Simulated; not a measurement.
GdTe2 in space group P4/nmm (No. 129; Gd on 2c, Te on 2a, Te on 2c), PBE in a plane-wave PAW code, all energies at zero smearing, with the estimated change up to a 700 eV cutoff added, with one set of potentials and settings (totals compare only within such a set). Cell of 6 atoms (2 Gd, 4 Te): -46591.645 eV.

```csv
element,reference phase,E (eV/atom)
Gd,"P6_3/mmc, 2 atoms in the cell, antiferromagnetic",-9332.2281
Te,"P3_221, 3 atoms in the cell",-6979.9590
```

Formation energy per atom, worked out: (-46591.645 − 2×(-9332.2281) − 4×(-6979.9590))/6 = -1.225 eV/atom (-118 kJ per mol of atoms), at 0 K, without zero-point energy or fitted corrections.

The workflow started from a Materials Project entry (that database holds measured and hypothetical structures alike); the Crystallography Open Database copy checked does not list it. Whether it is the stable phase at ambient conditions was not checked. The cell was relaxed with PBE under the symmetry of its start; its stability against distortions is not shown here. Magnetic state: ferromagnetic, chosen from 2 collinear starts compared on coarse meshes (ties went to the first, and starts can fall back to one state), not a proven ground state. Caveat: open 4f shells can settle in a state that is not the lowest. No Hubbard U is applied. The references are the lowest solids computed at this level, not always the standard phases. The Gd reference has opposite moments on its two atoms, whereas real hcp Gd orders ferromagnetically. Spin–orbit coupling is left out wherever it is not named.

Potentials: the later of the program's two PAW sets.
